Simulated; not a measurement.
# Zr₂B₃ and its competing phases

These are results of DFT PBE, scalar-relativistic, plane waves, PAW, not measurements. All cells share a 420 eV cutoff and Γ-centred k meshes spaced at most about 0.3 Å⁻¹ (about 0.25 or finer for metals, 2π included). No spin polarisation.

Energies over the elements count from the elements' standard structures at the same level, with no fitted energy shifts.

These are static total energies at zero pressure.

The competitors are the elements and 3 reference phases of this chemical system (from databases or known types: ZrB, ZrB12, ZrB2), relaxed at the same level; other known phases may be missing.

The candidate was reached from: a relaxed cell, shaken at random and relaxed again.

```xyz
5
Lattice="1.7268 0.9970 6.2920 -1.7268 0.9970 6.2920 0.0000 -1.9939 6.2920" Properties=species:S:1:pos:R:3 pbc="T T T"
Zr    0.0000    0.0000    7.5386
Zr    0.0000    0.0000   11.3373
B    -0.8634    0.4985    3.1460
B     0.0000   -0.9970    3.1460
B     0.8634    0.4985    3.1460
```

**Question.** Into what would it decompose?

**Answer.** Its formation energy is -0.141 eV/atom. The lowest competing mixture at this composition is this:

| phase | space group | source | share of atoms | ΔE_f (eV/atom) |
| --- | --- | --- | --- | --- |
| Zr | - | element | 0.1000 | -0.0009 |
| ZrB2 | P6/mmm (No. 191) | COD | 0.9000 | -1.020 |

The lowest database cell of Zr (-0.0009) lies slightly below the reference, hence the non-zero entry.

The mixture lies at -0.918 eV/atom, and the candidate lies 0.78 eV/atom above it. The candidate matches no cell in the subsets of the Crystallography Open Database and the Materials Project at hand. The margin is far too high for a likely synthesis. It holds B–B nets (shortest 1.73 Å).
